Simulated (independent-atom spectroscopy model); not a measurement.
Calculated thin-foil intensities (RBEB ionisation, xraylib yields and rates) for an ideal detector. Only a fixed set of main lines is modelled (Kα, Kβ; from Sc Lℓ, Lη, Lα, Lβ1-4,6,15, Lγ1-3; from Gd Mα and Mβ, which are rough), and Siegbahn partners within 80 eV are merged at their weighted mean. Lines under 0.5 % are left out. Conditions: 200 keV beam, spectrum up to 40 keV.

Q: Which composition gives this spectrum?

```
energy (keV)  relative intensity
       0.525                78.4
       0.884                 5.6
       0.907                 2.0
       1.012               100.0
       1.035                38.9
       1.041                72.0
       1.107                 5.2
       8.631                93.6
       9.572                12.8
```

In this model the signal per atom, relative to the largest, is 0.523 for the peak at 0.525, 1.00 for the peak at 1.012, 0.720 for the peak at 1.041.

A. Na₂Zn₂O
B. Na₂ZnO₂
C. Na₂Zn₂O₃
D. Na₆ZnO₄

A: C. Assignments: 0.525 O Kα1,2, 0.884 Zn Lℓ, 0.907 Zn Lη, 1.012 Zn Lα1,2, 1.035 Zn Lβ1, 1.041 Na Kα1,2, 1.107 Zn Lβ3,4, 8.631 Zn Kα1,2, 9.572 Zn Kβ1,3. Intensity over signal per atom gives O 78.4/0.523 ≈ 150, Zn 100.0/1.00 ≈ 100, Na 72.0/0.720 ≈ 100, in the ratio 3 : 2 : 2.
